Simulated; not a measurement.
**Two-dimensional Ta2F2N, first-principles data**

Ta2F2N:
```xyz
5
Lattice="2.9557 0.0000 0.0000 -1.4778 2.5597 0.0000 0.0000 0.0000 38.0000" Properties=species:S:1:pos:R:3 pbc="T T F"
F      0.0000     0.0000    16.1440
Ta     1.4778     0.8532    17.6403
N      0.0000     0.0000    19.0000
Ta     0.0000     1.7065    20.3597
F      0.0000     0.0000    21.8560
```
The layer is periodic in x and y and isolated along z.

Method: the unnamed program at the PBE level (PAW). Lattice and atoms are relaxed at this level; other levels are named.

**Structure**

| Quantity | Result |
|---|---|
| In-plane lattice | a = 2.956 Å |
| Distance between the outermost nuclei | 5.71 Å |

**Electronic structure**

| Quantity | Value |
|---|---|
| Electronic character | metallic |
| Work function | 3.93 eV |
| Gap with spin–orbit coupling | none |

**Phonons**

| Quantity | Value |
|---|---|
| Highest zone-centre frequency | 580 cm⁻¹ |
| Dynamical stability at Γ | no clearly imaginary mode |

Space group P-3m1 (M2XT2 MXene (hcp sites)-type). The layer was typed in or built on a layer type; whether it exists free-standing was not checked. The PBE relaxation kept the symmetry of its start. The workflow began spin-polarised and lost its moments. As this level gives no gap, phonon frequencies hold no LO–TO term and depend on the k-mesh and smearing (Fermi–Dirac, 0.1 eV here). Scalar-relativistic: spin–orbit coupling is off unless named, which matters more the heavier the elements.

Potentials: the later of the program's two PAW sets.
